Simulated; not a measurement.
W$_{2}$CS$_{2}$:
```yaml
crystal:
  lattice:
    - [3.06634, 0.00000, 0.00000]
    - [-1.53317, 2.65553, 0.00000]
    - [0.00000, 0.00000, 38.00000]
  atoms:
    - { symbol: S, position: [0.00000, 0.00000, 0.42203] }
    - { symbol: W, position: [0.66667, 0.33333, 0.46483] }
    - { symbol: C, position: [0.00000, 0.00000, 0.50000] }
    - { symbol: W, position: [0.33333, 0.66667, 0.53517] }
    - { symbol: S, position: [0.00000, 0.00000, 0.57797] }
```
Free-standing layer in the xy plane with vacuum along z and no interaction between images.

Relaxed with PBE.

Task: Decompose the optical modes at Γ and say which are infrared and Raman allowed.

Result: Point group -3m: 2A1g + 2A2u + 2Eg + 2Eu. Infrared: A2u, Eu. Raman: A1g, Eg.

Task: Assign frequencies (DFPT, plane-wave PAW PBE).

Result: Eg 76, A1g 162, Eu 312, Eg 313, A2u 427, A1g 429, Eu 523, A2u 636 cm⁻¹.

Space group P-3m1 (M2XT2 MXene (hcp sites)-type). The layer was typed in or built on a layer type; whether it exists free-standing was not checked. The PBE relaxation kept the symmetry of its start; its stability against distortions is not shown here. The run is not spin-polarised. As this level gives no gap, phonon frequencies hold no LO–TO term and depend on the k-mesh and smearing (Fermi–Dirac, 0.1 eV here). Spin–orbit coupling is left out wherever it is not named.

Potentials: the later of the program's two PAW sets.
